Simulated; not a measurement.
YN:
```yaml
crystal:
  lattice:
    - [0.00000, 2.44791, 2.44791]
    - [2.44791, 0.00000, 2.44791]
    - [2.44791, 2.44791, 0.00000]
  atoms:
    - { symbol: N, position: [0.00000, 0.00000, 0.00000] }
    - { symbol: Y, position: [0.50000, 0.50000, 0.50000] }
```

Tensor components refer to the Cartesian frame of this cell.

**Question.** Give the high-frequency dielectric tensor and the Born effective charge tensors of the independent atoms from DFPT, plane-wave PAW r²SCAN.

**Answer.** 
ε∞:
```
9.57  0.00  0.00
0.00  9.57  0.00
0.00  0.00  9.57
```
Z* of atom 1 (N), rows: field, columns: displacement, in e:
```
-4.29   0.00   0.00
 0.00  -4.29   0.00
 0.00   0.00  -4.29
```
Z* of atom 2 (Y), rows: field, columns: displacement, in e:
```
4.29  0.00  0.00
0.00  4.29  0.00
0.00  0.00  4.29
```

Static charges for comparison (Bader): N1 -1.97, Y2 +1.97 e. Born charges measure polarisation by displacement and can exceed these by far.

Space group Fm-3m (rock salt). The cell was relaxed with r²SCAN under the symmetry of its start; of distortions, only those at the zone centre were tested. The run is not spin-polarised. Scalar-relativistic: spin–orbit coupling is off unless named, which matters more the heavier the elements.

Potentials: the later of the program's two PAW sets.
